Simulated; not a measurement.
¹⁷O NMR of the central transition in Li2CuPO4

Cell: a Materials Project structure (computed, not necessarily an observed phase), taken as it stands.

```cif
data_Li2CuPO4
_symmetry_space_group_name_H-M 'Pm'
_symmetry_Int_Tables_number 6
_cell_length_a 5.0522
_cell_length_b 6.1571
_cell_length_c 5.4513
_cell_angle_alpha 90.000
_cell_angle_beta 90.353
_cell_angle_gamma 90.000
loop_
_atom_site_label
_atom_site_type_symbol
_atom_site_symmetry_multiplicity
_atom_site_Wyckoff_symbol
_atom_site_fract_x
_atom_site_fract_y
_atom_site_fract_z
Li1 Li 1 a 0.5093 0.0000 0.1539
Li2 Li 2 c 0.5095 0.2529 0.6733
Li3 Li 1 b 0.0050 0.5000 0.8450
Cu Cu 2 c 0.9961 0.2414 0.3412
P7 P 1 a 0.0050 0.0000 0.8246
P8 P 1 b 0.5002 0.5000 0.1663
O9 O 1 a 0.1192 0.0000 0.0906
O10 O 1 a 0.6967 0.0000 0.8220
O11 O 2 c 0.1135 0.2095 0.6972
O12 O 2 c 0.5896 0.2923 0.3106
O13 O 1 b 0.1923 0.5000 0.1525
O14 O 1 b 0.6124 0.5000 0.9007
```

One atom of each set is listed.

Computed with an electronic-structure code: DFT, r2SCAN, plane waves and PAW, scalar-relativistic, 500 eV cutoff, Γ-centred 5×4×5 k-points, Fermi–Dirac smearing 0.02 eV.

¹⁷O has I = 5/2 and Q = -25.58 mb (Pyykkö 2018); at 14.1 T its Larmor frequency is ν₀ = 81.4 MHz. Only the quadrupole interaction is simulated: positions count from each site's isotropic chemical shift, and J coupling is left out, as are shift anisotropy and dipolar coupling, which fast spinning averages.

(1) Simulate the second-order pattern (fast magic-angle spinning, Gaussian broadening 0.2 kHz) of site O10 (1 P at 1.56 Å, 3 Li at 1.99–2.05 Å).

## Answers

(1) The calculation gives C_Q = -5.83 MHz and η = 0.10, so ν_Q = 0.874 MHz and the centre of gravity lies at -30.8 ppm (-2.51 kHz).

```tsv
offset (kHz)	height
-6.529	0
-6.330	1
-6.132	6
-5.934	6
-5.735	7
-5.537	7
-5.339	7
-5.141	7
-4.942	7
-4.744	8
-4.546	8
-4.347	8
-4.149	22
-3.951	65
-3.752	90
-3.554	68
-3.356	55
-3.158	50
-2.959	47
-2.761	46
-2.563	46
-2.364	46
-2.166	48
-1.968	50
-1.769	53
-1.571	59
-1.373	71
-1.174	100
-0.976	99
-0.778	56
-0.580	6
-0.381	0
```

At O10 V_zz points along its shortest bond, to P (within 1°).

At this cell the principal stresses reach 5 GPa in size with r2SCAN, which can matter for small gradients. The largest force is 0.6 eV/Å, so the atoms aren't at the calculated equilibrium and relaxing them would move these values.

Cost: the run behind this (16 atoms in its input) took 2 min (wall time) on one thread of Arm Neoverse V2. The command was `dft run input.yaml --threads 1 --pin off --max-ram 2560MiB --backend cpu --events-out ev --progress --plain --runs-dir out`. The host was shared with other jobs. The program was a development build.
